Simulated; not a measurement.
A run. Input:

Input:
```yaml
crystal:
  lattice:
    - [-1.58, 1.58, 1.58]
    - [1.58, -1.58, 1.58]
    - [1.58, 1.58, -1.58]
  atoms:
    - { symbol: W, position: [0.0, 0.0, 0.0] }
kpoints:
  mp_grid: { grid: [15, 15, 15] }
basis: { xc_grid: 2 }
hamiltonian:
  xc: pbesol
  pseudopotentials: { kind: paw }
scf:
  occupations: { method: gaussian, width: 0.1 }
relax:
  f_tol: 0.02
  max_steps: 150
  cell: {}
output: { eigenvalues: true }
```

Output (shortened):

```
Pseudopotential: W, paw, valence charge 14
Functional definition: PBEsol
Crystal: 1 atoms, lattice volume = 15.777 Å³
Basis set: ecut = 420 eV, 321 PW (Γ), exchange–correlation on 40×40×40 points (8 copies of the dense FFT grid, shifted against one another)
Bands: 11, of which v1, the nominal top of the filled ones, is band 7 counted from 1 (6 counted from 0)
Symmetry: 48 space group operations
Space group: Im-3m (ITA 229), of the structure as read, at distance tolerance 2.5e-5 Å
k-points: 120 of 3375
SCF iter   1: F=—  HF=-10256.564761 eV  |F-HF|=—  |Δ(HF+E_count)|=         —  Δρ=1.95e-3  dr2=1.49e-4  ethr=1.77e-3  ⟨swp⟩=5.0  Hψ=6942  notcnv=0
preconditioner: auto → none
SCF iter   2: F=—  HF=-10256.564476 eV  |F-HF|=—  |Δ(HF+E_count)|=   2.85e-4  Δρ=9.98e-4  dr2=3.11e-5  ethr=1.06e-6  ⟨swp⟩=2.1  Hψ=3004  notcnv=0
SCF iter   3: F=—  HF=-10256.564504 eV  |F-HF|=—  |Δ(HF+E_count)|=   2.74e-5  Δρ=3.33e-4  dr2=3.41e-6  ethr=2.22e-7  ⟨swp⟩=2.1  Hψ=2104  notcnv=0
SCF iter   4: F=—  HF=-10256.564508 eV  |F-HF|=—  |Δ(HF+E_count)|=   3.99e-6  Δρ=4.15e-5  dr2=1.71e-7  ethr=2.43e-8  ⟨swp⟩=2.0  Hψ=1663  notcnv=0
iter 5 did not close the SCF: its close was put off for the readings that it lacked (scf_convergence_deferred on its scf_iter line)
SCF iter   5: F=-10256.564507 eV  HF=-10256.564507 eV  |F-HF|=1.16e-8  |Δ(HF+E_count)|=   7.48e-8  Δρ=1.02e-5  dr2=1.33e-8  ethr=1.22e-9  ⟨swp⟩=2.0  Hψ=2152  notcnv=0
SCF iter   6: F=-10256.564507 eV  HF=-10256.564507 eV  |F-HF|=7.91e-10  |Δ(HF+E_count)|=   6.19e-9  Δρ=2.74e-6  dr2=9.31e-10  ethr=9.50e-11  ⟨swp⟩=1.5  Hψ=4167  notcnv=0
SCF 1 converged in 6 iterations: F = -10256.564507 eV  dr2 = 9.31e-10
relax step   1: F+E_penalty+E_count = -10256.56450749 eV  Δ(F+E_penalty+E_count) = +0.000e0 eV  max|allowed force component| = 0.000e0 eV/Å  Δτ_max = 0.0000 Å  P = -1.534 GPa  Ω = 15.777 Å³  (6 SCF iters, dr2 threshold 1.00e-7 eV, accepted)
Crystal: 1 atoms, lattice volume = 15.499 Å³
iter 1 solved again at ethr=3.40e-7 eV; its pass at ethr=3.10e-3 eV (dr2=4.76e-5 eV) is discarded
SCF iter   1: F=—  HF=-10256.562234 eV  |F-HF|=—  |Δ(HF+E_count)|=         —  Δρ=6.24e-4  dr2=1.49e-5  ethr=3.40e-7  ⟨swp⟩=2.2  Hψ=9162  notcnv=0
preconditioner: auto → none
SCF iter   2: F=—  HF=-10256.562245 eV  |F-HF|=—  |Δ(HF+E_count)|=   1.04e-5  Δρ=3.04e-4  dr2=3.11e-6  ethr=1.07e-7  ⟨swp⟩=2.3  Hψ=1750  notcnv=0
SCF iter   3: F=—  HF=-10256.562249 eV  |F-HF|=—  |Δ(HF+E_count)|=   4.61e-6  Δρ=3.99e-5  dr2=1.17e-7  ethr=2.22e-8  ⟨swp⟩=2.0  Hψ=1440  notcnv=0
SCF iter   4: F=-10256.562249 eV  HF=-10256.562249 eV  |F-HF|=4.17e-10  |Δ(HF+E_count)|=   2.34e-9  Δρ=4.59e-6  dr2=7.46e-10  ethr=7.14e-10  ⟨swp⟩=4.6  Hψ=4599  notcnv=0
SCF 2 converged in 4 iterations: F = -10256.562249 eV  dr2 = 7.46e-10
relax step   2: F+E_penalty+E_count = -10256.56224943 eV  Δ(F+E_penalty+E_count) = +2.258e-3 eV  max|allowed force component| = 0.000e0 eV/Å  Δτ_max = 0.0000 Å  P = +4.343 GPa  Ω = 15.499 Å³  energy of the carried Pulay correction = +1.094e-4 eV  (4 SCF …
Crystal: 1 atoms, lattice volume = 15.704 Å³
iter 1 solved again at ethr=2.25e-7 eV; its pass at ethr=3.10e-3 eV (dr2=3.16e-5 eV) is discarded
SCF iter   1: F=—  HF=-10256.564890 eV  |F-HF|=—  |Δ(HF+E_count)|=         —  Δρ=4.56e-4  dr2=8.24e-6  ethr=2.25e-7  ⟨swp⟩=2.2  Hψ=9069  notcnv=0
preconditioner: auto → none
SCF iter   2: F=—  HF=-10256.564895 eV  |F-HF|=—  |Δ(HF+E_count)|=   5.18e-6  Δρ=2.22e-4  dr2=1.69e-6  ethr=5.88e-8  ⟨swp⟩=2.8  Hψ=2011  notcnv=0
SCF iter   3: F=—  HF=-10256.564897 eV  |F-HF|=—  |Δ(HF+E_count)|=   1.74e-6  Δρ=2.64e-5  dr2=4.15e-8  ethr=1.21e-8  ⟨swp⟩=2.0  Hψ=1440  notcnv=0
SCF iter   4: F=—  HF=-10256.564897 eV  |F-HF|=—  |Δ(HF+E_count)|=   1.32e-8  Δρ=3.08e-6  dr2=3.57e-10  ethr=2.97e-10  ⟨swp⟩=2.1  Hψ=2164  notcnv=0
SCF iter   5: F=-10256.564897 eV  HF=-10256.564897 eV  |F-HF|=5.46e-12  |Δ(HF+E_count)|=  1.47e-10  Δρ=1.74e-7  dr2=1.41e-12  ethr=1.00e-12  ⟨swp⟩=4.0  Hψ=6014  notcnv=0
SCF 3 converged in 5 iterations: F = -10256.564897 eV  dr2 = 1.41e-12
relax step   3: F+E_penalty+E_count = -10256.56489689 eV  Δ(F+E_penalty+E_count) = -3.894e-4 eV  max|allowed force component| = 0.000e0 eV/Å  Δτ_max = 0.0000 Å  P = -0.029 GPa  Ω = 15.704 Å³  energy of the carried Pulay correction = +2.876e-5 eV  (5 SCF iters, accepted)
Crystal: 1 atoms, lattice volume = 15.704 Å³
iter 1 solved again at ethr=5.05e-8 eV; its pass at ethr=3.10e-3 eV (dr2=7.07e-6 eV) is discarded
SCF iter   1: F=—  HF=-10256.564877 eV  |F-HF|=—  |Δ(HF+E_count)|=         —  Δρ=8.76e-6  dr2=1.74e-9  ethr=5.05e-8  ⟨swp⟩=3.0  Hψ=10657  notcnv=0
preconditioner: auto → none
SCF iter   2: F=—  HF=-10256.564876 eV  |F-HF|=—  |Δ(HF+E_count)|=   1.77e-6  Δρ=4.03e-6  dr2=3.20e-10  ethr=1.24e-11  ⟨swp⟩=2.6  Hψ=2256  notcnv=0
SCF iter   3: F=-10256.564876 eV  HF=-10256.564876 eV  |F-HF|=1.82e-12  |Δ(HF+E_count)|=  1.00e-10  Δρ=4.72e-7  dr2=4.35e-12  ethr=1.00e-12  ⟨swp⟩=4.9  Hψ=6547  notcnv=0
SCF 4 converged in 3 iterations: F = -10256.564876 eV  dr2 = 4.35e-12
relax step   4: F+E_penalty+E_count = -10256.56487571 eV  Δ(F+E_penalty+E_count) = +2.119e-5 eV  max|allowed force component| = 0.000e0 eV/Å  Δτ_max = 0.0000 Å  P = -0.029 GPa  Ω = 15.704 Å³  stress off target by 2.87e-2 GPa  SCF on the basis re-selected at …
basis re-selected at this cell: Δ(F+E_penalty+E_count) = +2.119e-5 eV, ΔP = +0.000 GPa vs the last step
SCF converged after 3 iterations
Stability not checked: this state was not tested for a lower state beside it, because too few of the mixer's solves of this state at the end of the SCF gave a …
Free energy (F): -10256.564876 eV
Harris-Foulkes:  -10256.564876 eV  (|F-HF|=1.82e-12)
Internal energy: -10256.563313 eV  (E = F + TS)
E sigma→0 (E₀):  -10256.564094 eV
Entropy (-TS):   -0.001563 eV (-1.563 meV/atom)
Fermi energy:    22.660682 eV
--- Per-component energies (eV) ---
  E_band       = -80.397215
  E_kinetic    = 450.664072
  E_local      = -594.432407  (includes V_loc(G=0)·N_el)
  E_nonlocal   = 2.969521
  E_hartree    = 213.210761
  E_xc         = -265.422989
  E_vxc        = -238.893308  (∫ρ·V_xc dr)
  E_paw        = -8436.059376  (= ΣΔE_a)
  E_vpaw       = -127.126550  (= ΣTr[D̂ρ^β])
  E_aug_tail   = -0.000058  (compensation charges beyond the density's cutoff)
  E_ewald      = -1627.714629
  E_core_change = 0.221792  (= ΣΔE_core)
  E_smearing   = -0.001563  (= −TS)
  E_closure    = 0.000000  (closes the sum)
  Σ components = -10256.564876   (vs F -10256.564876, Δ=0.00e0)
  [band-id]    e_kinetic+e_local+e_nonlocal+2·e_hartree+e_vxc+e_vpaw+e_augmentation_tail = -80.397209   (vs E_band -80.397215, Δ=6.50e-6)
--- Forces (eV/Å), atoms counted from 1 ---
  atom   1  W      0.00000000     0.00000000     0.00000000
  max |Σ_I F_I| component: 0.0 eV/Å
--- Stress (GPa, compression-positive) ---
       -0.028673       0.000000       0.000000
        0.000000      -0.028673       0.000000
        0.000000       0.000000      -0.028673
  P = ⅓ Tr σ = -0.0287 GPa (-0.287 kbar)
--- Band table (eV; the first three rows and the last of 120) ---
  k-point 0: bands = ["-51.3906", "-14.9654", "-14.9654", "-14.9654", "12.9961", "21.4250", "21.4250", "21.4250", "24.9314", "24.9314", "37.2344"]
  k-point 1: bands = ["-51.3846", "-15.0281", "-14.9849", "-14.9658", "13.2142", "21.2930", "21.3950", "21.6366", "24.7229", "24.9338", "37.4185"]
  k-point 2: bands = ["-51.3674", "-15.2025", "-15.0396", "-14.9667", "13.8319", "20.9407", "21.2526", "22.2612", "24.3446", "24.9556", "37.8349"]
  k-point 119: bands = ["-51.1469", "-15.9003", "-15.8893", "-15.8893", "16.8147", "16.8474", "27.3971", "27.3971", "27.8089", "30.6364", "31.6548"]
--- Relaxed structure (3 steps of the walk, 2 accepted, 1 SCFs on fresh bases) ---
  F+E_penalty+E_count = -10256.56487571 eV   max|allowed force component| = 0.000e0 eV/Å   (the final SCF, on the basis selected at the relaxed cell)
  cell:  # Å, volume = 15.7036 Å³
    - [-1.5775369079904218, 1.5775369079904218, 1.5775369079904218]
    - [1.5775369079904218, -1.5775369079904218, 1.5775369079904218]
    - [1.5775369079904218, 1.5775369079904218, -1.5775369079904218]
  atoms:
    - { symbol: W, position: [0.0, 0.0, 0.0] }
```

Cost: very roughly 6 core-seconds on shared cores.

Symmetry was held in the PBEsol relaxation. The run is not spin-polarised. Scalar-relativistic: spin–orbit coupling is off unless named, which matters more the heavier the elements.

Potentials: the later of the program's two PAW sets.

The program is a plane-wave DFT code.
